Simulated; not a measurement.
Q: Each is relaxed and computed with an electronic-structure code at the r²SCAN level (PAW). Which is the only one with a gap?
A. SiO2, rutile
B. ZrSiRu, P-62m (Ru on 3f, Zr on 3g, Si on 1b, Si on 2c)
C. Si3P4, I-43d (Si on 12a, P on 16c)
D. Fe3Si, P4/mmm (Fe on 2h, Fe on 1b, Si on 1a)

A: A, SiO2, rutile. SiO2: gap 6.51 eV (direct); Si3P4: metal; ZrSiRu: metal; Fe3Si: metal. Spin orders computed, not proven ground states: Fe3Si, P4/mmm (Fe on 2h, Fe on 1b, Si on 1a) ferromagnetic. Constructed cells (a structure type filled with these elements, in neither database checked): Si3P4, I-43d (Si on 12a, P on 16c). Not the usual ambient phase: SiO2, rutile. Standing as an ambient phase not checked: ZrSiRu, P-62m (Ru on 3f, Zr on 3g, Si on 1b, Si on 2c); Fe3Si, P4/mmm (Fe on 2h, Fe on 1b, Si on 1a). All cells were relaxed under the symmetry of their starts (and spin orders); stability against distortions was not tested throughout. Rows with no word on spin ran without spin polarisation. Scalar-relativistic: spin–orbit coupling is off unless named, which matters more the heavier the elements.

Potentials: the later of the program's two PAW sets.
